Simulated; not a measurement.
## Self-consistent states of CaPdF$_{6}$ from different starts

System: CaPdF$_{6}$, an experimental structure (space group R-3); the cell holds 8 atoms. Source: COD entry 1537399; the sample's temperature and pressure aren't taken into account, and it need not be the stable phase.

```
CELL_PARAMETERS angstrom
2.59500 1.49822 4.86333
-2.59500 1.49822 4.86333
0.00000 -2.99645 4.86333
ATOMIC_POSITIONS crystal
Ca 0.50000 0.50000 0.50000
F 0.24900 0.63600 0.90500
F 0.90500 0.24900 0.63600
F 0.63600 0.90500 0.24900
F 0.75100 0.36400 0.09500
F 0.09500 0.75100 0.36400
F 0.36400 0.09500 0.75100
Pd 0.00000 0.00000 0.00000
```

Atoms are numbered from 1 in the order listed.

The calculation used a development build ahead of 0.2.0, DFT, LDA, PAW, plane waves, scalar-relativistic.

```yaml
plane_wave_cutoff: 420 eV
k_point_mesh: 5×5×5 (Γ-centred)
occupations: Fermi–Dirac smearing, 0.05 eV
valence_electrons: 70
```

Gaps of semilocal functionals run low against measured ones. With one magnetic atom in the cell its copies can only be parallel; orders in a larger cell may lie lower.

Machine: 2 threads of Arm Neoverse V1, with other jobs on the host.

Plain SCF: the run stops at the first self-consistent solution. By default the program goes on after convergence only on a hint of a lower state. The standard search can try other orders and fillings too, with no guarantee of the lowest state. With a search on, the program may also reshape the start on open shells.

State 1 (lowest found): non-magnetic, a gap of 2.21 eV on the k-mesh; pressure -0.7 GPa. Reached from:
- usual moment times 0.5, plain SCF [Pd8 0.50 μB]: 15 iterations, 11 s
- usual moment, plain SCF [Pd8 1.00 μB]: 15 iterations, 11 s
- the moments in brackets, symmetry off, plain SCF [Pd8 1.00 μB]: 15 iterations, 53 s
- usual moment, default search for lower states [Pd8 1.00 μB]: 15 iterations, 11 s
- the moments in brackets, standard search for lower states [Pd8 1.00 μB]: 15 iterations, 11 s
- the moments in brackets, symmetry off, default search [Pd8 0.50 μB]: 15 iterations, 55 s
- usual moment scaled by 0.1, plain SCF [Pd8 0.10 μB]: 14 iterations, 10 s
- spin on, no moments given (the program may seed its own), plain SCF: 14 iterations, 7.9 s
- no spin polarisation: 7 iterations, 3.1 s

Distinct self-consistent solutions found: 1, from 9 converged runs. Spin polarisation gains nothing here: every starting moment dies out. The search isn't exhaustive: larger magnetic cells and non-collinear orders weren't tried.
